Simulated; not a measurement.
Geometry optimisation: input, command and trajectory.

```yaml
crystal:
  lattice:
    - [4.4120367775, 0.0, 0.0]
    - [0.0, 4.4120367775, 0.0]
    - [0.0, 0.0, 7.0360999818]
  atoms:
    - { symbol: Ca, position: [0.5, 0.0, 0.67] }
    - { symbol: Ca, position: [0.0, 0.5, 0.33] }
    - { symbol: Mg, position: [0.0, 0.0, 0.0] }
    - { symbol: Mg, position: [0.5, 0.5, 0.0] }
    - { symbol: Pd, position: [0.5, 0.0, 0.2056] }
    - { symbol: Pd, position: [0.0, 0.5, 0.7944] }
basis:
  ecutwfc: 420
kpoints:
  mp_grid: { grid: [4, 4, 4] }
hamiltonian:
  xc: pbe
scf:
  occupations: { method: gaussian, width: 0.1 }
  lower_state_search: "off"
output:
  forces: true
  stress: true
  eigenvalues: true
relax:
  adjacent_minimum: "off"
  f_tol: 0.04
  max_steps: 70
  cell: { stress_tol: 0.4 }
```

```bash
dft run input.yaml --threads 1 --pin off --max-ram 2560MiB --backend cpu --events-out ev --progress --plain --runs-dir out
```

All numbers below come from DFT PBE, scalar-relativistic, plane waves, PAW.

Of 6 frames 5 are shown, positions in Å and forces in eV/Å; the SCF threshold varies from step to step. Steps run on the plane waves of an earlier cell, with a Pulay correction in the pressure. The basis is chosen afresh for the last frame, the zero of the energies, and at times for earlier ones too; energy and pressure step there, also at an unchanged geometry.

```xyz
6
Lattice="4.4120 0.0000 0.0000 0.0000 4.4120 0.0000 0.0000 0.0000 7.0361" Properties=species:S:1:pos:R:3:forces:R:3 pbc="T T T" step=1 free_energy_over_end_meV_per_atom=45.56 pressure_GPa=2.84
Ca    2.2060    0.0000    4.7142    0.0000    0.0000   -0.8127
Ca    0.0000    2.2060    2.3219    0.0000    0.0000    0.8127
Mg    0.0000    0.0000    0.0000    0.0000    0.0000    0.0000
Mg    2.2060    2.2060    0.0000    0.0000    0.0000    0.0000
Pd    2.2060    0.0000    1.4466    0.0000    0.0000    0.5437
Pd    0.0000    2.2060    5.5895    0.0000    0.0000   -0.5437
6
Lattice="4.4209 0.0000 0.0000 0.0000 4.4209 0.0000 0.0000 0.0000 7.1639" Properties=species:S:1:pos:R:3:forces:R:3 pbc="T T T" step=2 free_energy_over_end_meV_per_atom=7.46 pressure_GPa=0.47
Ca    2.2104    0.0000    4.6046    0.0000    0.0000    0.1053
Ca    0.0000    2.2104    2.5593    0.0000    0.0000   -0.1053
Mg    0.0000    0.0000    0.0000    0.0000    0.0000    0.0000
Mg    2.2104    2.2104    0.0000    0.0000    0.0000    0.0000
Pd    2.2104    0.0000    1.5317    0.0000    0.0000    0.3229
Pd    0.0000    2.2104    5.6322    0.0000    0.0000   -0.3229
6
Lattice="4.4093 0.0000 0.0000 0.0000 4.4093 0.0000 0.0000 0.0000 7.2611" Properties=species:S:1:pos:R:3:forces:R:3 pbc="T T T" step=3 free_energy_over_end_meV_per_atom=1.89 pressure_GPa=-0.43
Ca    2.2046    0.0000    4.6939    0.0000    0.0000   -0.0128
Ca    0.0000    2.2046    2.5672    0.0000    0.0000    0.0128
Mg    0.0000    0.0000    0.0000    0.0000    0.0000    0.0000
Mg    2.2046    2.2046    0.0000    0.0000    0.0000    0.0000
Pd    2.2046    0.0000    1.6427    0.0000    0.0000   -0.0713
Pd    0.0000    2.2046    5.6184    0.0000    0.0000    0.0713
6
Lattice="4.3684 0.0000 0.0000 0.0000 4.3684 0.0000 0.0000 0.0000 7.3205" Properties=species:S:1:pos:R:3:forces:R:3 pbc="T T T" step=4 free_energy_over_end_meV_per_atom=0.44 pressure_GPa=0.02
Ca    2.1842    0.0000    4.7262    0.0000    0.0000    0.0219
Ca    0.0000    2.1842    2.5943    0.0000    0.0000   -0.0219
Mg    0.0000    0.0000    0.0000    0.0000    0.0000    0.0000
Mg    2.1842    2.1842    0.0000    0.0000    0.0000    0.0000
Pd    2.1842    0.0000    1.6612    0.0000    0.0000   -0.0429
Pd    0.0000    2.1842    5.6593    0.0000    0.0000    0.0429
6
Lattice="4.3493 0.0000 0.0000 0.0000 4.3493 0.0000 0.0000 0.0000 7.3895" Properties=species:S:1:pos:R:3:forces:R:3 pbc="T T T" step=6 free_energy_over_end_meV_per_atom=0.00 pressure_GPa=0.03
Ca    2.1747    0.0000    4.7803    0.0000    0.0000   -0.0094
Ca    0.0000    2.1747    2.6093    0.0000    0.0000    0.0094
Mg    0.0000    0.0000    0.0000    0.0000    0.0000    0.0000
Mg    2.1747    2.1747    0.0000    0.0000    0.0000    0.0000
Pd    2.1747    0.0000    1.6685    0.0000    0.0000    0.0100
Pd    0.0000    2.1747    5.7210    0.0000    0.0000   -0.0100
```

The start puts this composition into another compound's structure type, which needn't suit it. At the end the space group is P4/nmm (tolerance 0.05 Å).

Time: 41 s on 1 thread of Arm Neoverse V1, on a shared host, peak memory 0.41 GiB.

The k mesh is coarse.